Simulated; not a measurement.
Data sheet: BaInHO$_{2}$ (DFT)

BaInHO₂:
```yaml
crystal:
  lattice:
    - [4.28398, 0.00000, 0.00000]
    - [0.00000, 4.28398, 0.00000]
    - [0.00000, 0.00000, 3.88065]
  atoms:
    - { symbol: Ba, position: [0.50000, 0.50000, 0.50000] }
    - { symbol: In, position: [0.00000, 0.00000, 0.00000] }
    - { symbol: O, position: [0.50000, 0.00000, 0.00000] }
    - { symbol: O, position: [0.00000, 0.50000, 0.00000] }
    - { symbol: H, position: [0.00000, 0.00000, 0.50000] }
```

Space group P4/mmm (No. 123); conventional cell a = b = 4.2840 Å, c = 3.8807 Å, α = β = γ = 90.00°.

Method: PBEsol (plane waves, PAW). Geometry: relaxed at this level of theory. Other levels are named where they apply.

**Cell and energy**

```yaml
volume_per_atom: 14.24 Å³
density: 6.65 g/cm³
Formation energy from the elements (no fitted shifts): -1.59 eV/atom
```

**Electronic structure**

```yaml
band_gap: 0.71 eV (indirect)
valence_band_maximum: at X
conduction_band_minimum: at Z
smallest_direct_gap_on_the_standard_path: 1.20 eV
electron_effective_mass: 0.17, 0.21, 0.21 mₑ (principal values)
Electron effective mass with spin–orbit coupling: 0.17, 0.21, 0.21 mₑ (principal values)
HSE06 gap on the PBEsol cell: 2.09 eV
Gap with spin–orbit coupling: 0.71 eV
```

**Mechanics**

```yaml
Bulk modulus (Birch–Murnaghan fit): 104 GPa
Pressure derivative B′: 4.5
Elastic constants (relaxed ions, GPa): C11 = 216, C12 = 82.5, C13 = 54.4, C33 = 158, C44 = 51.0, C66 = 74.7
mechanical_stability: stable (all eigenvalues of C positive)
hill_bulk_and_shear_moduli: 106 and 61.0 GPa
Young's modulus: 153 GPa
Poisson's ratio: 0.26
debye_temperature_from_the_elastic_constants: 413 K
```

**Dielectric response**

```yaml
Electronic dielectric constant ε∞ (DFPT): 5.29 (xx = yy), 5.90 (zz)
Static dielectric constant ε0 (ions relaxed, cell fixed): 27.9 (xx = yy), 138 (zz)
Born charges (a third of the trace): Ba +2.78, In +3.48, O -2.57, H -1.11 e
```

**Phonons**

```yaml
Highest zone-centre frequency (without LO–TO term): 1479 cm^-1
zone_centre_stability: no imaginary mode at Γ
dynamical_stability_on_the_path: unstable, down to 74i cm⁻¹
```

The start of the workflow was typed in or built on a structure type; neither database checked (COD, Materials Project) lists it. Its standing as an ambient phase is unchecked. Symmetry was held in the PBEsol relaxation. The references are the lowest solids computed at this level, not always the standard phases (solids in place of the gases). Spin–orbit coupling is left out wherever it is not named.

Potentials: the earlier of the program's two PAW sets. The files were generated under PBE; for other functionals the program regenerates the frozen cores, and for LDA and PBEsol the local potential too.
